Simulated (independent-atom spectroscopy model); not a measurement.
## Mg₂SiS₄: photoelectron survey

Material: Mg₂SiS₄, density 2.432 g/cm³ (from a DFT-relaxed cell). Simulated without chemical shifts from Dirac-Slater cross sections, dipole angular factors and TPP-2M paths; analyser transmission is flat. The TPP-2M gap parameter is set to 0, which shortens the paths if the solid is an insulator. Listed are full shells bound by more than 14 eV, with kinetic energy above 150 eV and area above 1 % of the strongest (a doublet is listed only if both partners pass the cuts on binding and kinetic energy, and then whole if its stronger partner passes 1 %); Auger lines and the 2s levels of N, O and F are left out, and shallow levels are bands in real solids.

Conditions: photon energy 1486.7 eV, 54.7° between source and analyser.

```
binding energy (eV)  assignment  relative intensity
               49.3       Mg 2p                12.6
               88.6       Mg 2s                21.4
               99.2    Si 2p3/2                 9.9
               99.8    Si 2p1/2                 5.0
              149.7       Si 2s                17.1
              162.5     S 2p3/2                78.1
              163.6     S 2p1/2                39.9
              230.9        S 2s                98.4
             1303.0       Mg 1s               100.0
```
